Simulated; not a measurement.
**How far is this MgCd₃Se₂ from the hull?**

The calculation used DFT PBE, scalar-relativistic, plane waves, PAW. Settings: cutoff 420 eV, Γ-centred meshes spaced at most about 0.3 Å⁻¹, and about 0.25 Å⁻¹ or finer for metals (2π included), Gaussian smearing. No spin polarisation.

The zero of energy is the elements' standard structures at the same level; no fitted shifts are applied.

Temperature and zero-point effects are left out. The reference form of Se is held partly by dispersion forces, which this level lacks.

The competitors are the elements and 15 reference phases of this chemical system (from databases or known types, among them CdSe, CdSe2, Mg15Cd, Mg2Cd, Mg3Cd, Mg5Cd, Mg5Se, Mg7Cd), relaxed at the same level; other known phases may be missing.

The candidate was reached from: Li3YSb2 type (P-3m1).

Space group P-3m1 (No. 164). a = 3.908 Å, b = 3.908 Å, c = 10.847 Å, α = 90.00°, β = 90.00°, γ = 120.00°
```json
{"atom": "Mg", "site": "1a", "symmetry": "-3m.", "x": "0.0000", "y": "0.0000", "z": "0.0000"}
{"atom": "Cd", "site": "2d", "symmetry": "3m.", "x": "0.3333", "y": "0.6667", "z": "0.6952"}
{"atom": "Cd", "site": "1b", "symmetry": "-3m.", "x": "0.0000", "y": "0.0000", "z": "0.5000"}
{"atom": "Se", "site": "2d", "symmetry": "3m.", "x": "0.3333", "y": "0.6667", "z": "0.1445"}
```

Task: Where does it stand against these competitors?

Result: Not stable. Its formation energy is -0.501 eV/atom. The lowest competing mixture at this composition is this:

```csv
phase,space group,source,share of atoms,ΔE_f (eV/atom)
Cd,-,element,0.3333,-0.0060
CdSe,F-43m (No. 216),Materials Project,0.3333,-0.633
MgSe,P6_3mc (No. 186),Materials Project,0.3333,-1.261
```

The lowest database cell of Cd (-0.0060) lies slightly below the reference, hence the non-zero entry.

The mixture lies at -0.633 eV/atom, and the candidate lies 132 meV/atom above it. The candidate matches no cell in the subsets of the Crystallography Open Database and the Materials Project at hand. It is metastable at best. Whether it is a true minimum wasn't tested by phonons.
